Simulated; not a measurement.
SiRh in space group P2_1/c (No. 14; Si on 4e, Rh on 4e), plane-wave PAW PBEsol, all energies at zero smearing, with the estimated change up to a 700 eV cutoff added, with one set of potentials and settings (totals compare only within such a set). Cell of 8 atoms (4 Si, 4 Rh): -27848.276 eV.

```json
[
 {"element": "Si", "reference phase": "Fd-3m, 2 atoms in the cell", "E (eV/atom)": "-621.4938"},
 {"element": "Rh", "reference phase": "Fm-3m, 1 atoms in the cell", "E (eV/atom)": "-6338.7923"}
]
```

Formation energy per atom, worked out: (-27848.276 − 4×(-621.4938) − 4×(-6338.7923))/8 = -0.891 eV/atom (-86 kJ per mol of atoms), at 0 K, without zero-point energy or fitted corrections.

The first step of the workflow began from a Materials Project structure, measured or hypothetical; the Crystallography Open Database files this formula in space group No. 14, but the cells were not matched. Whether it is the stable phase at ambient conditions was not checked. Symmetry was held in the PBEsol relaxation; of distortions, only those at the zone centre were tested. No spin polarisation was allowed. The references are the lowest solids computed at this level, not always the standard phases.

Potentials: the earlier of the program's two PAW sets. The files were generated under PBE; for other functionals the program regenerates the frozen cores, and for LDA and PBEsol the local potential too.
